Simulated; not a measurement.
Input:

Input:
```yaml
crystal:
  lattice:
    - [6.462936916, 0.0, 0.0]
    - [0.0, 3.8191853016, 0.0]
    - [0.0, 0.0, 7.3841439807]
  atoms:
    - { symbol: Nb, position: [0.4733494164, 0.75, 0.3360489307] }
    - { symbol: Nb, position: [0.5266505836, 0.25, 0.6639510693] }
    - { symbol: Nb, position: [0.0266505836, 0.25, 0.8360489307] }
    - { symbol: Nb, position: [0.9733494164, 0.75, 0.1639510693] }
    - { symbol: Si, position: [0.2700636135, 0.25, 0.126141286] }
    - { symbol: Si, position: [0.7299363865, 0.75, 0.873858714] }
    - { symbol: Si, position: [0.2299363865, 0.75, 0.626141286] }
    - { symbol: Si, position: [0.7700636135, 0.25, 0.373858714] }
    - { symbol: Pt, position: [0.6515073204, 0.25, 0.0657311525] }
    - { symbol: Pt, position: [0.3484926796, 0.75, 0.9342688475] }
    - { symbol: Pt, position: [0.8484926796, 0.75, 0.5657311525] }
    - { symbol: Pt, position: [0.1515073204, 0.25, 0.4342688475] }
kpoints:
  mp_grid: { grid: [7, 11, 6] }
hamiltonian:
  xc: r2scan
  pseudopotentials: { kind: paw }
scf:
  occupations: { method: gaussian, width: 0.05 }
relax:
  f_tol: 0.01
  max_steps: 60
  cell: { stress_tol: 0.015 }
output: { eigenvalues: true }
```

Output (shortened):

```
Pseudopotential: Nb, paw, valence charge 13
Pseudopotential: Si, paw, valence charge 4
Pseudopotential: Pt, paw, valence charge 18
Functional definition: r2SCAN
Crystal: 12 atoms, lattice volume = 182.264 Å³
Basis set: ecut = 500 eV, 4617 PW (Γ), exchange–correlation on 192×120×216 points (64 copies of the dense FFT grid, shifted against one another)
Bands: 84, of which v1, the nominal top of the filled ones, is band 70 counted from 1 (69 counted from 0)
Symmetry: 8 space group operations
Space group: Pnma (ITA 62), of the structure as read, at distance tolerance 5.7e-5 Å
k-points: 96 of 462
SCF iter   1: F=—  HF=-70968.333018 eV  |F-HF|=—  |Δ(HF+E_count)|=         —  Δρ=1.68e-2  dr2=9.41e-1  dr2_τ=2.52e-1  ethr=1.77e-3  ⟨swp⟩=6.0  Hψ=29404  notcnv=0  defer=23
preconditioner: auto → Kerker (q_TF=auto, 2.611 Å⁻¹)
SCF iter   2: F=—  HF=-70968.266771 eV  |F-HF|=—  |Δ(HF+E_count)|=   6.62e-2  Δρ=5.08e-3  dr2=2.72e-2  dr2_τ=4.03e-2  ethr=6.72e-4  ⟨swp⟩=2.8  Hψ=13442  notcnv=0  defer=546
SCF iter   3: F=—  HF=-70968.278373 eV  |F-HF|=—  |Δ(HF+E_count)|=   1.16e-2  Δρ=3.08e-3  dr2=1.06e-2  dr2_τ=3.38e-4  ethr=1.94e-5  ⟨swp⟩=1.3  Hψ=8074  notcnv=0  defer=546
SCF iter   4: F=—  HF=-70968.280170 eV  |F-HF|=—  |Δ(HF+E_count)|=   1.80e-3  Δρ=3.85e-4  dr2=2.00e-4  dr2_τ=1.85e-5  ethr=7.54e-6  ⟨swp⟩=2.0  Hψ=11174  notcnv=0  defer=546
SCF iter   5: F=—  HF=-70968.280266 eV  |F-HF|=—  |Δ(HF+E_count)|=   9.59e-5  Δρ=8.37e-5  dr2=1.81e-5  dr2_τ=2.37e-6  ethr=1.43e-7  ⟨swp⟩=2.0  Hψ=11180  notcnv=0  defer=546
SCF iter   6: F=—  HF=-70968.280808 eV  |F-HF|=—  |Δ(HF+E_count)|=   5.42e-4  Δρ=2.88e-5  dr2=2.07e-6  dr2_τ=1.62e-7  ethr=1.29e-8  ⟨swp⟩=2.0  Hψ=11427  notcnv=0  defer=546
SCF iter   7: F=—  HF=-70968.280810 eV  |F-HF|=—  |Δ(HF+E_count)|=   1.58e-6  Δρ=1.16e-5  dr2=3.53e-7  dr2_τ=3.61e-8  ethr=1.48e-9  ⟨swp⟩=2.0  Hψ=11350  notcnv=0  defer=546
SCF iter   8: F=-70968.280810 eV  HF=-70968.280810 eV  |F-HF|=1.89e-9  |Δ(HF+E_count)|=   1.96e-7  Δρ=2.46e-6  dr2=1.28e-8  dr2_τ=7.60e-10  ethr=7.14e-11  ⟨swp⟩=9.9  Hψ=31645  notcnv=0
SCF 1 converged in 8 iterations: F = -70968.280810 eV  dr2 = 1.28e-8
relax step   1: F+E_penalty+E_count = -70968.28080971 eV  Δ(F+E_penalty+E_count) = +0.000e0 eV  max|allowed force component| = 7.076e-3 eV/Å  Δτ_max = 0.0000 Å  P = -0.003 GPa  Ω = 182.264 Å³  (8 SCF iters, dr2 threshold 1.00e-7 eV, accepted)
Crystal: 12 atoms, lattice volume = 182.267 Å³
iter 1 solved again at ethr=2.05e-7 eV; its pass at ethr=3.10e-3 eV (dr2=2.86e-4 eV) is discarded
SCF iter   1: F=—  HF=-70968.277871 eV  |F-HF|=—  |Δ(HF+E_count)|=         —  Δρ=3.33e-4  dr2=2.78e-4  dr2_τ=5.45e-3  ethr=2.05e-7  ⟨swp⟩=2.1  Hψ=29075  notcnv=0
preconditioner: auto → Kerker (q_TF=auto, 2.611 Å⁻¹)
SCF iter   2: F=—  HF=-70968.280285 eV  |F-HF|=—  |Δ(HF+E_count)|=   2.41e-3  Δρ=2.40e-4  dr2=1.01e-4  dr2_τ=5.52e-6  ethr=1.99e-7  ⟨swp⟩=2.0  Hψ=14420  notcnv=0
SCF iter   3: F=—  HF=-70968.280276 eV  |F-HF|=—  |Δ(HF+E_count)|=   8.54e-6  Δρ=5.93e-5  dr2=1.27e-5  dr2_τ=3.60e-6  ethr=7.20e-8  ⟨swp⟩=2.0  Hψ=11313  notcnv=0
SCF iter   4: F=—  HF=-70968.280282 eV  |F-HF|=—  |Δ(HF+E_count)|=   5.96e-6  Δρ=3.00e-5  dr2=1.33e-6  dr2_τ=8.85e-8  ethr=9.08e-9  ⟨swp⟩=2.0  Hψ=11144  notcnv=0
SCF iter   5: F=—  HF=-70968.280813 eV  |F-HF|=—  |Δ(HF+E_count)|=   5.31e-4  Δρ=1.22e-5  dr2=4.68e-7  dr2_τ=3.13e-8  ethr=9.50e-10  ⟨swp⟩=2.5  Hψ=11470  notcnv=0
SCF iter   6: F=—  HF=-70968.280813 eV  |F-HF|=—  |Δ(HF+E_count)|=   1.87e-8  Δρ=4.02e-6  dr2=2.91e-8  dr2_τ=2.46e-9  ethr=3.34e-10  ⟨swp⟩=2.0  Hψ=11402  notcnv=0
SCF iter   7: F=—  HF=-70968.280813 eV  |F-HF|=—  |Δ(HF+E_count)|=   7.84e-9  Δρ=1.54e-6  dr2=3.69e-9  dr2_τ=1.91e-10  ethr=2.08e-11  ⟨swp⟩=2.1  Hψ=11670  notcnv=0
SCF iter   8: F=-70968.280813 eV  HF=-70968.280813 eV  |F-HF|=5.82e-11  |Δ(HF+E_count)|=   1.51e-9  Δρ=3.13e-7  dr2=1.64e-10  dr2_τ=1.08e-11  ethr=2.32e-12  ⟨swp⟩=4.1  Hψ=25397  notcnv=0
SCF 2 converged in 8 iterations: F = -70968.280813 eV  dr2 = 1.64e-10
relax step   2: F+E_penalty+E_count = -70968.28081314 eV  Δ(F+E_penalty+E_count) = -3.425e-6 eV  max|allowed force component| = 1.425e-2 eV/Å  Δτ_max = 0.0026 Å  P = +0.002 GPa  Ω = 182.267 Å³  energy of the carried Pulay correction = -1.399e-6 eV  (8 SCF …
Crystal: 12 atoms, lattice volume = 182.262 Å³
iter 1 solved again at ethr=4.30e-8 eV; its pass at ethr=3.10e-3 eV (dr2=6.02e-5 eV) is discarded
SCF iter   1: F=—  HF=-70968.279866 eV  |F-HF|=—  |Δ(HF+E_count)|=         —  Δρ=1.48e-4  dr2=5.71e-5  dr2_τ=1.00e-3  ethr=4.30e-8  ⟨swp⟩=2.0  Hψ=28044  notcnv=0
preconditioner: auto → Kerker (q_TF=auto, 2.611 Å⁻¹)
SCF iter   2: F=—  HF=-70968.280331 eV  |F-HF|=—  |Δ(HF+E_count)|=   4.64e-4  Δρ=1.02e-4  dr2=1.82e-5  dr2_τ=9.63e-7  ethr=4.08e-8  ⟨swp⟩=2.0  Hψ=14413  notcnv=0
SCF iter   3: F=—  HF=-70968.280331 eV  |F-HF|=—  |Δ(HF+E_count)|=   2.73e-7  Δρ=2.64e-5  dr2=2.58e-6  dr2_τ=5.52e-7  ethr=1.30e-8  ⟨swp⟩=2.0  Hψ=11308  notcnv=0
SCF iter   4: F=—  HF=-70968.280862 eV  |F-HF|=—  |Δ(HF+E_count)|=   5.31e-4  Δρ=1.27e-5  dr2=2.47e-7  dr2_τ=1.60e-8  ethr=1.84e-9  ⟨swp⟩=2.4  Hψ=11624  notcnv=0
SCF iter   5: F=—  HF=-70968.280862 eV  |F-HF|=—  |Δ(HF+E_count)|=   2.47e-9  Δρ=5.85e-6  dr2=1.01e-7  dr2_τ=7.46e-9  ethr=1.77e-10  ⟨swp⟩=2.2  Hψ=11852  notcnv=0
SCF iter   6: F=-70968.280862 eV  HF=-70968.280862 eV  |F-HF|=7.28e-11  |Δ(HF+E_count)|=   5.68e-9  Δρ=2.13e-6  dr2=7.89e-9  dr2_τ=6.15e-10  ethr=9.06e-12  ⟨swp⟩=3.0  Hψ=27263  notcnv=0
SCF 3 converged in 6 iterations: F = -70968.280862 eV  dr2 = 7.89e-9
relax step   3: F+E_penalty+E_count = -70968.28086216 eV  Δ(F+E_penalty+E_count) = -4.902e-5 eV  max|allowed force component| = 1.494e-3 eV/Å  Δτ_max = 0.0013 Å  P = +0.001 GPa  Ω = 182.262 Å³  energy of the carried Pulay correction = +3.037e-7 eV  (6 SCF …
Crystal: 12 atoms, lattice volume = 182.262 Å³
iter 1 solved again at ethr=1.52e-7 eV; its pass at ethr=3.10e-3 eV (dr2=2.13e-4 eV) is discarded
SCF iter   1: F=—  HF=-70968.280330 eV  |F-HF|=—  |Δ(HF+E_count)|=         —  Δρ=1.81e-5  dr2=1.87e-8  dr2_τ=2.62e-9  ethr=1.52e-7  ⟨swp⟩=3.0  Hψ=49476  notcnv=0
preconditioner: auto → Kerker (q_TF=auto, 2.611 Å⁻¹)
SCF iter   2: F=—  HF=-70968.280864 eV  |F-HF|=—  |Δ(HF+E_count)|=   5.34e-4  Δρ=9.20e-6  dr2=6.74e-9  dr2_τ=3.53e-8  ethr=1.34e-11  ⟨swp⟩=3.0  Hψ=18236  notcnv=0
SCF iter   3: F=—  HF=-70968.280865 eV  |F-HF|=—  |Δ(HF+E_count)|=   1.01e-6  Δρ=8.01e-7  dr2=1.44e-9  dr2_τ=6.24e-10  ethr=4.82e-12  ⟨swp⟩=2.0  Hψ=11725  notcnv=0
SCF iter   4: F=—  HF=-70968.280865 eV  |F-HF|=—  |Δ(HF+E_count)|=   1.28e-9  Δρ=5.70e-7  dr2=2.95e-10  dr2_τ=1.47e-10  ethr=1.03e-12  ⟨swp⟩=2.0  Hψ=10814  notcnv=0
SCF iter   5: F=—  HF=-70968.280865 eV  |F-HF|=—  |Δ(HF+E_count)|=   2.81e-9  Δρ=1.49e-7  dr2=3.66e-11  dr2_τ=2.48e-11  ethr=1.00e-12  ⟨swp⟩=1.0  Hψ=8067  notcnv=0
SCF iter   6: F=-70968.280865 eV  HF=-70968.280865 eV  |F-HF|=2.91e-11  |Δ(HF+E_count)|=  1.31e-10  Δρ=4.75e-8  dr2=3.96e-12  dr2_τ=1.63e-12  ethr=1.00e-12  ⟨swp⟩=5.2  Hψ=32297  notcnv=0
SCF 4 converged in 6 iterations: F = -70968.280865 eV  dr2 = 3.96e-12
relax step   4: F+E_penalty+E_count = -70968.28086465 eV  Δ(F+E_penalty+E_count) = -2.484e-6 eV  max|allowed force component| = 1.502e-3 eV/Å  Δτ_max = 0.0000 Å  P = +0.001 GPa  Ω = 182.262 Å³  stress off target by 4.25e-3 GPa  SCF on the basis re-selected at …
basis re-selected at this cell: Δ(F+E_penalty+E_count) = -2.484e-6 eV, ΔP =  0.000 GPa vs the last step
the relaxation is at rest under the 8 symmetry operations that the run kept from its start: a minimum is not shown …
SCF converged after 6 iterations
Free energy (F): -70968.280865 eV
Harris-Foulkes:  -70968.280865 eV  (|F-HF|=2.91e-11)
Internal energy: -70968.272631 eV  (E = F + TS)
E sigma→0 (E₀):  -70968.276748 eV
Entropy (-TS):   -0.008233 eV (-0.686 meV/atom)
Fermi energy:    18.825841 eV
--- Per-component energies (eV) ---
  E_band       = -1115.628001
  E_kinetic    = 4304.159745
  E_local      = -10876.297127  (includes V_loc(G=0)·N_el)
  E_nonlocal   = 1369.312800
  E_hartree    = 4039.559994
  E_xc         = -1898.526681
  E_vxc        = -2517.693817  (∫ρ·V_xc dr)
  E_paw        = -52355.682028  (= ΣΔE_a)
  E_vpaw       = -1630.041189  (= ΣTr[D̂ρ^β])
  E_aug_tail   = 0.000629  (compensation charges beyond the density's cutoff)
  E_vtau       = 155.811130  (kinetic-family band-sum trace: ∫τ·v_τ [+ j·A + Jᵃ·Aᵃ] dr)
  E_ewald      = -15548.798531
  E_core_change = -2.001433  (= ΣΔE_core)
  E_smearing   = -0.008233  (= −TS)
  E_closure    = 0.000000  (closes the sum)
  Σ components = -70968.280865   (vs F -70968.280865, Δ=0.00e0)
  [band-id]    e_kinetic+e_local+e_nonlocal+2·e_hartree+e_vxc+e_vpaw+e_augmentation_tail+e_vtau = -1115.627841   (vs E_band -1115.628001, Δ=1.60e-4)
--- Forces (eV/Å), atoms counted from 1 ---
  atom   1  Nb     0.00150232     0.00000000    -0.00036749
  atom   2  Nb    -0.00150232     0.00000000     0.00036749
  atom   3  Nb    -0.00150232     0.00000000    -0.00036749
  atom   4  Nb     0.00150232     0.00000000     0.00036749
  atom   5  Si    -0.00104399     0.00000000     0.00098204
  atom   6  Si     0.00104399     0.00000000    -0.00098204
  atom   7  Si     0.00104399     0.00000000     0.00098204
  atom   8  Si    -0.00104399     0.00000000    -0.00098204
  atom   9  Pt     0.00098931     0.00000000    -0.00036262
  atom  10  Pt    -0.00098931     0.00000000     0.00036262
  atom  11  Pt    -0.00098931     0.00000000    -0.00036262
  atom  12  Pt     0.00098931     0.00000000     0.00036262
  max |Σ_I F_I| component: 2.82e-18 eV/Å
--- Stress (GPa, compression-positive) ---
        0.004248       0.000000       0.000000
        0.000000      -0.001882       0.000000
        0.000000       0.000000       0.000116
  P = ⅓ Tr σ = 0.0008 GPa (0.008 kbar)
--- Band table (eV; the first three rows and the last of 96) ---
  k-point 0: bands = ["-82.7854", "-82.7853", "-82.7787", "-82.7787", "-38.4429", "-38.4341", "-38.3994", "-38.3864", "-36.4879", "-36.4863", "-36.4853", "-36.4848", "-36.4150", "-36.4147", "-36.4131", "-36.4104", "-36.3502", "-36.3502", "-36.3426", …
  k-point 1: bands = ["-82.7854", "-82.7853", "-82.7787", "-82.7787", "-38.4426", "-38.4351", "-38.3980", "-38.3869", "-36.4878", "-36.4864", "-36.4853", "-36.4848", "-36.4150", "-36.4147", "-36.4129", "-36.4105", "-36.3502", "-36.3502", "-36.3425", …
  k-point 2: bands = ["-82.7853", "-82.7853", "-82.7787", "-82.7787", "-38.4416", "-38.4375", "-38.3949", "-38.3887", "-36.4875", "-36.4867", "-36.4852", "-36.4850", "-36.4149", "-36.4148", "-36.4124", "-36.4110", "-36.3502", "-36.3502", "-36.3424", …
  k-point 95: bands = ["-82.7824", "-82.7824", "-82.7815", "-82.7815", "-38.4160", "-38.4160", "-38.4086", "-38.4086", "-36.4862", "-36.4862", "-36.4856", "-36.4856", "-36.4248", "-36.4248", "-36.4240", "-36.4240", "-36.3417", "-36.3417", "-36.3400", …
--- Relaxed structure (3 steps of the walk, 3 accepted, 1 SCFs on fresh bases) ---
  F+E_penalty+E_count = -70968.28086465 eV   max|allowed force component| = 1.502e-3 eV/Å   (the final SCF, on the basis selected at the relaxed cell)
  cell:  # Å, volume = 182.2620 Å³
    - [6.464532621575381, 0.0, 0.0]
    - [0.0, 3.818668448402416, 0.0]
    - [0.0, -1.0549130896282422e-19, 7.3832429199376435]
  atoms:
    - { symbol: Nb, position: [0.47323788761298674, 0.75, 0.3362181983964778] }
    - { symbol: Nb, position: [0.5267621123870133, 0.25, 0.6637818016035223] }
    - { symbol: Nb, position: [0.026762112387013245, 0.25, 0.8362181983964778] }
    - { symbol: Nb, position: [0.9732378876129868, 0.75, 0.16378180160352232] }
    - { symbol: Si, position: [0.270062858001899, 0.25, 0.1263315662708085] }
    - { symbol: Si, position: [0.7299371419981011, 0.75, 0.8736684337291917] }
    - { symbol: Si, position: [0.22993714199810103, 0.75, 0.6263315662708087] }
    - { symbol: Si, position: [0.770062858001899, 0.25, 0.37366843372919156] }
    - { symbol: Pt, position: [0.6514119123067691, 0.25, 0.0655752746307513] }
    - { symbol: Pt, position: [0.34858808769323085, 0.75, 0.9344247253692489] }
    - { symbol: Pt, position: [0.848588087693231, 0.75, 0.5655752746307512] }
    - { symbol: Pt, position: [0.15141191230676923, 0.25, 0.4344247253692487] }
```

Cost: about 11 core-minutes (a rough figure) on shared cores.

The workflow started from a Materials Project entry (that database holds measured and hypothetical structures alike); the Crystallography Open Database files this formula in space group No. 62, but the cells were not matched. Its standing as an ambient phase is unchecked. The cell was relaxed with r²SCAN under the symmetry of its start; whether a distortion lowers the energy is not shown. The run is not spin-polarised. Scalar-relativistic: spin–orbit coupling is off unless named, which matters more the heavier the elements.

Potentials: the later of the program's two PAW sets.

The program is a plane-wave DFT code.
